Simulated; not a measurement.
**BeP2 and its competing phases**

Level of theory: DFT PBE, scalar-relativistic, plane waves, PAW. All cells share a 420 eV cutoff and Γ-centred k meshes spaced at most about 0.3 Å⁻¹ (about 0.25 or finer for metals, 2π included). No spin polarisation.

The zero of energy is the elements' standard structures at the same level; no fitted shifts are applied. The references include black phosphorus.

Temperature and zero-point effects are left out. The reference form of P is held partly by dispersion forces, which this level lacks.

The competitors are the elements and 2 reference phases of this chemical system (from databases or known types: Be3P2, BeP2), relaxed at the same level; other known phases may be missing.

The candidate was reached from: BaTe2 type (I4/mcm).

```xyz
6
Lattice="-2.4453 2.4453 3.2811 2.4453 -2.4453 3.2811 2.4453 2.4453 -3.2811" Properties=species:S:1:pos:R:3 pbc="T T T"
Be    0.0000    0.0000    4.9216
Be    0.0000    0.0000    1.6405
P     1.6434   -0.8020    3.2811
P     0.8020    1.6434    3.2811
P     0.8020    3.2473    0.0000
P     1.6434    0.8020    0.0000
```

Q: Where does it stand against these competitors?

A: Not the lowest form: another structure of the same formula lies lower. Its formation energy is 0.346 eV/atom. The lowest competing phase at this composition is this:

| phase | space group | source | share of atoms | ΔE_f (eV/atom) |
| --- | --- | --- | --- | --- |
| BeP2 | C2/c (No. 15) | Materials Project | 1.0000 | -0.350 |

The candidate lies 0.70 eV/atom above this phase. The candidate matches no cell in the subsets of the Crystallography Open Database and the Materials Project at hand. A phase this far over the hull is unlikely to be made. It holds P–P pairs (shortest 2.27 Å).
